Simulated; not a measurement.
**BPt₂: relax at fixed volume, BLYP + D3(BJ) (computed with an electronic-structure code, plane waves, PAW)**

Run with:

```bash
dft run input.yaml --threads 4 --pin off --max-ram 8192MiB --backend cpu --events-out ev --progress --plain --runs-dir out
```

Input file:

```yaml
crystal:
  lattice:
    - [2.9241645744, 0.0, 0.0]
    - [-1.4620822872, 2.5324008063, 0.0]
    - [0.0, 0.0, 10.3866133891]
  atoms:
    - { symbol: B, position: [0.6666666667, 0.3333333333, 0.75] }
    - { symbol: B, position: [0.3333333333, 0.6666666667, 0.25] }
    - { symbol: Pt, position: [0.6666666667, 0.3333333333, 0.3840827296] }
    - { symbol: Pt, position: [0.3333333333, 0.6666666667, 0.6159172704] }
    - { symbol: Pt, position: [0.3333333333, 0.6666666667, 0.8840827296] }
    - { symbol: Pt, position: [0.6666666667, 0.3333333333, 0.1159172704] }
basis:
  ecutwfc: 420
  ecutrho_ratio: 4
kpoints:
  mp_grid: { grid: [10, 10, 4] }
hamiltonian:
  xc: blyp
  dispersion: d3bj
scf:
  occupations: { method: gaussian, width: 0.05 }
output:
  forces: true
  stress: true
  eigenvalues: true
relax:
  f_tol: 0.02
  max_steps: 40
  cell: { stress_tol: 0.2, fix: [volume] }
```

Problem. What does this run give?

Solution. gap on the mesh zero (metallic on this mesh); pressure -0.5 GPa; dispersion energy -7.784 eV a cell; final cell a = 2.937 Å, b = 2.937 Å, c = 10.294 Å, α = 90.00°, β = 90.00°, γ = 120.00°.

Output (shortened):

```
Engine: dft, aarch64-unknown-linux-gnu
Crystal: 6 atoms, lattice volume = 76.914 Å³
Basis set: ecut = 420 eV, 1487 PW (Γ), exchange–correlation on 40×40×144 points (8 copies of the dense FFT grid, shifted against one another)
Bands: 47, of which v1, the nominal top of the filled ones, is band 39 counted from 1 (38 counted from 0)
Symmetry: 24 space group operations
Space group: P63/mmc (ITA 194), of the structure as read, at distance tolerance 4.3e-5 Å
k-points: 42 of 400
Initial wavefunctions: pseudopotential atomic-orbital guess
Functional: x = b88, c = lyp
SCF iter   1: F=—  HF=-50517.161102 eV  |F-HF|=—  |Δ(HF+E_count)|=         —  Δρ=1.15e-2  dr2=8.67e-2  ethr=1.77e-3  ⟨swp⟩=6.0  Hψ=6983  notcnv=0  defer=5
[…]
  atom   3  Pt    -0.00000000     0.00000000    -0.00510710
  atom   4  Pt     0.00000000    -0.00000000     0.00510710
  atom   5  Pt    -0.00000000    -0.00000000    -0.00510710
  atom   6  Pt     0.00000000     0.00000000     0.00510710
--- Stress (GPa, compression-positive) ---
       -0.459513       0.000000       0.000000
        0.000000      -0.459513       0.000000
        0.000000       0.000000      -0.538441
  P = ⅓ Tr σ = -0.4858 GPa (-4.858 kbar)
--- Relaxed structure (4 steps of the walk, 4 accepted, 1 SCFs on fresh bases) ---
  F+E_penalty+E_count = -50517.15119220 eV   max|allowed force component| = 5.107e-3 eV/Å   (the final SCF, on the basis selected at the relaxed cell)
  cell:  # Å, volume = 76.9145 Å³
    - [2.937298366745999, 0.0, 0.0]
    - [-1.4686491833729995, 2.5437750040965756, 0.0]
    - [0.0, 0.0, 10.293935953646937]
  atoms:
    - { symbol: B, position: [0.6666666666666666, 0.3333333333333333, 0.75] }
    - { symbol: B, position: [0.3333333333333333, 0.6666666666666666, 0.24999999999999997] }
    - { symbol: Pt, position: [0.6666666666666666, 0.3333333333333333, 0.38447517247595353] }
    - { symbol: Pt, position: [0.3333333333333333, 0.6666666666666666, 0.6155248275240464] }
    - { symbol: Pt, position: [0.3333333333333333, 0.6666666666666666, 0.8844751724759534] }
    - { symbol: Pt, position: [0.6666666666666666, 0.3333333333333333, 0.11552482752404648] }
```

Time: 10 s on 4 threads of Arm Neoverse V2, on a shared host, peak memory 0.47 GiB.

Caveats: spin–orbit coupling is left out; the structure was taken from the Materials Project database, whose cells are computed, and wasn't matched to a measured crystal.
